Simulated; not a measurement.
BeS (wurtzite, P6_3mc), the unnamed program at the PBEsol level (PAW), all energies at zero smearing, with the estimated change up to a 700 eV cutoff added, with one set of potentials and settings (totals compare only within such a set). Cell of 4 atoms (2 Be, 2 S): -1954.867 eV.

```json
[
 {"element": "Be", "reference phase": "P6_3/mmc, 2 atoms in the cell", "E (eV/atom)": "-90.3485"},
 {"element": "S", "reference phase": "Fddd, 32 atoms in the cell", "E (eV/atom)": "-884.8925"}
]
```

Formation energy per atom, worked out: (-1954.867 − 2×(-90.3485) − 2×(-884.8925))/4 = -1.096 eV/atom (-106 kJ per mol of atoms), at 0 K, without zero-point energy or fitted corrections.

The start of the workflow was typed in or built on a structure type; neither database checked (COD, Materials Project) lists it. COD files the formula under space group No. 216, so this cell is another polymorph or a model. Its standing as an ambient phase is unchecked. The cell was relaxed with PBEsol under the symmetry of its start; phonons on a q-mesh show no instability. The references are the lowest solids computed at this level, not always the standard phases.

Potentials: the earlier of the program's two PAW sets. The files were generated under PBE; for other functionals the program regenerates the frozen cores, and for LDA and PBEsol the local potential too.
